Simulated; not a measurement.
ScF3 (ReO3 type, Pm-3m) is relaxed with r²SCAN (plane waves, PAW). What lattice parameters of the conventional cell result?

a = 4.033 Å.

Is it a metal or does it have a gap at this level?

A gap of 6.98 eV, indirect.

The workflow started from a Materials Project entry (that database holds measured and hypothetical structures alike); the Crystallography Open Database files this formula in space group No. 221, but the cells were not matched. Its standing as an ambient phase is unchecked. The r²SCAN relaxation kept the symmetry of its start; phonons on a q-mesh show weakly imaginary modes. The run is not spin-polarised.

Potentials: the earlier of the program's two PAW sets.
